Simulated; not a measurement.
## RbMgF₃: one atom moved over a plane

Level of theory: DFT r2SCAN, scalar-relativistic, plane waves, PAW. The runs took a 500 eV cutoff, a Γ-centred 2×2×2 mesh and Gaussian smearing (0.05 eV). The mesh is coarse. No spin polarisation. Energies are free energies at this smearing, counted from the undisturbed cell; pressure is positive in compression.

Reference structure (as given, not relaxed at this level; it stands at 0.3 GPa, and it needn't be the usual structure):

```
Rb Mg F
1.0
     4.05693    0.00000    0.00000
     0.00000    4.05693    0.00000
     0.00000    0.00000    4.05693
Rb Mg F
1 1 3
Direct
  0.00000 0.00000 0.00000
  0.50000 0.50000 0.50000
  0.00000 0.50000 0.50000
  0.50000 0.00000 0.50000
  0.50000 0.50000 0.00000
```

Atom 2 (Mg) is moved by p along (0.707, 0.707, 0.000) and q along (0.000, 0.000, 1.000) (Å), all else fixed. Points are written (p, q).

p was sampled at -0.450, -0.225, 0.000, 0.225, 0.450 and q at -0.450, -0.225, 0.000, 0.225, 0.450.

Question: Where on the computed points is the energy highest, and how high?

Answer: At (-0.450, -0.450), (-0.450, 0.450), (0.450, -0.450), (0.450, 0.450): 1.63 eV/cell.

Question: Away from (0, 0), which computed point is lowest?

Answer: (-0.225, 0.000), (0.225, 0.000): 0.20 eV/cell.

The map, in eV/cell:

```
 p \ q  -0.450  -0.225  0.000  0.225  0.450
-0.450    1.63    0.99   0.89   0.99   1.63
-0.225    1.40    0.40   0.20   0.40   1.40
 0.000    1.36    0.23   0.00   0.23   1.36
 0.225    1.40    0.40   0.20   0.40   1.40
 0.450    1.63    0.99   0.89   0.99   1.63
```

Cost: 9 of the runs behind this (r2SCAN single point; inputs of 5 atoms) took 3 to 4.2 s of wall time each (median 3.7 s), on one thread (processor not recorded). Launch command: `dft run input.yaml --threads 1 --pin off --max-ram 1536MiB --backend cpu --events-out ev --progress --plain --runs-dir out`. The program was a development build.
